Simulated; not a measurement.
A starting guess for AlZr₄S₈:

```yaml
crystal:
  lattice:
    - [7.34000, 0.00000, 0.00000]
    - [-3.67000, 6.35663, 0.00000]
    - [0.00000, 0.00000, 5.08820]
  atoms:
    - { symbol: S, position: [0.33333, 0.16667, 0.73191] }
    - { symbol: S, position: [0.33333, 0.66667, 0.73191] }
    - { symbol: S, position: [0.83333, 0.16667, 0.73191] }
    - { symbol: S, position: [0.83333, 0.66667, 0.73191] }
    - { symbol: Zr, position: [0.00000, 0.00000, 0.00000] }
    - { symbol: Zr, position: [0.00000, 0.50000, 0.00000] }
    - { symbol: Zr, position: [0.50000, 0.00000, 0.00000] }
    - { symbol: Zr, position: [0.50000, 0.50000, 0.00000] }
    - { symbol: S, position: [0.16667, 0.33333, 0.26809] }
    - { symbol: S, position: [0.16667, 0.83333, 0.26809] }
    - { symbol: S, position: [0.66667, 0.33333, 0.26809] }
    - { symbol: S, position: [0.66667, 0.83333, 0.26809] }
    - { symbol: Al, position: [0.00000, 0.00000, 0.50000] }
```

Problem. What pressure and largest force component does DFT-PBE+D3(BJ) with PAW potentials find here?

Solution. 10.3 GPa and 1.07 eV/Å.

Problem. Cell and atoms are relaxed under the start's symmetry. What changes?

Solution. The volume grows by 6.7 % and the energy changes by -166 meV/atom; space group P-3m1. Structure at the end of this first relaxation, on a coarse k-mesh:
```yaml
crystal:
  lattice:
    - [7.06905, 0.00000, 0.00000]
    - [-3.53452, 6.12198, 0.00000]
    - [0.00000, 0.00000, 5.85442]
  atoms:
    - { symbol: S, position: [0.33377, 0.16688, 0.72677] }
    - { symbol: S, position: [0.33333, 0.66667, 0.74433] }
    - { symbol: S, position: [0.83312, 0.16688, 0.72677] }
    - { symbol: S, position: [0.83312, 0.66623, 0.72677] }
    - { symbol: Zr, position: [0.00000, 0.00000, 0.00000] }
    - { symbol: Zr, position: [0.00000, 0.50000, 0.00000] }
    - { symbol: Zr, position: [0.50000, 0.00000, 0.00000] }
    - { symbol: Zr, position: [0.50000, 0.50000, 0.00000] }
    - { symbol: S, position: [0.16688, 0.33377, 0.27323] }
    - { symbol: S, position: [0.16688, 0.83312, 0.27323] }
    - { symbol: S, position: [0.66667, 0.33333, 0.25567] }
    - { symbol: S, position: [0.66623, 0.83312, 0.27323] }
    - { symbol: Al, position: [0.00000, 0.00000, 0.50000] }
```

A made-up cell: 1T-ZrS₂ with Al put between its layers, one Al for four ZrS₂ cells; neither database checked (COD, Materials Project) lists it. Whether it is the stable phase at ambient conditions was not checked. The PBE+D3(BJ) relaxation kept the symmetry of its start; whether a distortion lowers the energy is not shown. No spin polarisation was allowed.

Potentials: the later of the program's two PAW sets.
